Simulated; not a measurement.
A starting guess for Ru:

```xyz
2
Lattice="1.3530 -2.3435 0.0000 1.3530 2.3435 0.0000 0.0000 0.0000 4.2820" Properties=species:S:1:pos:R:3 pbc="T T T"
Ru     1.3530     0.7968     1.0705
Ru     1.3530    -0.7968     3.2115
```

Task: What pressure and largest force component does plane-wave PAW PBE find here?

Result: 4.5 GPa and 0.19 eV/Å.

Task: Cell and atoms are relaxed under the start's symmetry. What changes?

Result: The volume grows by 1.4 % and the energy changes by -4 meV/atom; space group P6_3/mmc (from Cmcm). Structure at the end of this first relaxation, on a 14×14×8 k-mesh:
```xyz
2
Lattice="1.3610 -2.3574 0.0000 1.3610 2.3574 0.0000 0.0000 0.0000 4.2912" Properties=species:S:1:pos:R:3 pbc="T T T"
Ru     1.3610     0.7858     1.0728
Ru     1.3610    -0.7858     3.2184
```

The cell was relaxed with PBE under the symmetry of its start. No spin polarisation was allowed.

Potentials: the earlier of the program's two PAW sets.
